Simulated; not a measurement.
CoSn:
```cif
data_Co3Sn3
_chemical_formula_sum 'Co3 Sn3'
_space_group_name_H-M_alt 'P6/mmm'
_space_group_IT_number 191
_space_group_name_Hall '-P 6 2'
_cell_length_a 5.24192
_cell_length_b 5.24192
_cell_length_c 4.18693
_cell_angle_alpha 90.000
_cell_angle_beta 90.000
_cell_angle_gamma 120.000
loop_
_atom_site_label
_atom_site_type_symbol
_atom_site_symmetry_multiplicity
_atom_site_Wyckoff_symbol
_atom_site_fract_x
_atom_site_fract_y
_atom_site_fract_z
_atom_site_occupancy
Co1 Co 3 f 0.00000 0.50000 0.00000 1
Sn1 Sn 1 a 0.00000 0.00000 0.00000 1
Sn2 Sn 2 d 0.33333 0.66667 0.50000 1
```

Relaxed with r²SCAN.

Task: Decompose the optical modes at the zone centre into irreducible representations, and say which are infrared and Raman allowed.

Result: Point group 6/mmm: Γ_opt = 2A2u + B1g + B1u + B2u + 3E1u + E2g + E2u. Infrared: A2u, E1u. Raman: E2g.

Task: Assign frequencies (DFPT, r²SCAN (plane waves, PAW)).

Result: B1u 97, E1u 110, A2u 113, E2g 171, E2u 174, B1g 185, E1u 188, E1u 247, B2u 268, A2u 269 cm⁻¹.

Subscripts of B labels follow the axes of the standard setting.

The cell was relaxed with r²SCAN under the symmetry of its start; of distortions, only those at the zone centre were tested. The workflow began spin-polarised and lost its moments. As this level gives no gap, phonon frequencies hold no LO–TO term and depend on the k-mesh and smearing (Fermi–Dirac, 0.1 eV here). Spin–orbit coupling is left out wherever it is not named.

Potentials: the later of the program's two PAW sets.
